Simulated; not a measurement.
Relaxed-ion elastic tensor of SiW$_{3}$ in space group Fm-3m (No. 225; Si on 4a, W on 4b, W on 8c) in GPa (Voigt order), the unnamed program at the PBEsol level (PAW); density 16.26 g/cm³, 14.80 Å³ per atom.

```
315  270  270  0.0  0.0  0.0
270  315  270  0.0  0.0  0.0
270  270  315  0.0  0.0  0.0
0.0  0.0  0.0  137  0.0  0.0
0.0  0.0  0.0  0.0  137  0.0
0.0  0.0  0.0  0.0  0.0  137
```

### Question
Is the crystal mechanically stable?

### Answer
Yes: the smallest eigenvalue of C is 45.4 GPa.

### Question
Work out the Voigt, Reuss and Hill averages.

### Answer
K_V = 285, K_R = 285, K_H = 285; G_V = 91.0, G_R = 45.4, G_H = 68.2 GPa.

### Question
Give Young's modulus, Poisson's ratio, Pugh's ratio and the universal anisotropy index.

### Answer
E = 9KG/(3K + G) = 190 GPa; ν = 0.39; K/G = 4.18 (ductile by the Pugh limit of 1.75); A_U = 5G_V/G_R + K_V/K_R − 6 = 5.02.

### Question
Estimate the sound speeds and the Debye temperature.

### Answer
v_l = √((K + 4G/3)/ρ) = 4810 m/s, v_t = √(G/ρ) = 2050 m/s, mean 2320 m/s; Θ = (h/k)(3n/4πV)^(1/3) v_m = 281 K.

### Question
Give the Zener ratio and Young's modulus along [100], [110] and [111].

### Answer
A = 2C44/(C11 − C12) = 6.02; 1/E = S11 − 2(S11 − S12 − S44/2)Γ with Γ = 0, 1/4, 1/3 gives 66.3, 170, 353 GPa.

### Question
Solve the Christoffel equation for the three sound speeds along [100], [110], [111].

### Answer
Eigenvalues of C_ijkl n_j n_l equal ρv². In km/s, slowest first: [100] 2.90, 2.90, 4.40; [110] 1.18, 2.90, 5.14; [111] 1.93, 1.93, 5.36.

A made-up cell: these elements were put on the sites of a structure type; neither database checked (COD, Materials Project) lists it. Its standing as an ambient phase is unchecked. The cell was relaxed with PBEsol under the symmetry of its start; its stability against distortions is not shown here. The run is not spin-polarised. As this level gives no gap, shear constants depend on the k-mesh and smearing (Fermi–Dirac, 0.1 eV here). Scalar-relativistic: spin–orbit coupling is off unless named, which matters more the heavier the elements.

Potentials: the earlier of the program's two PAW sets. The files were generated under PBE; for other functionals the program regenerates the frozen cores, and for LDA and PBEsol the local potential too.
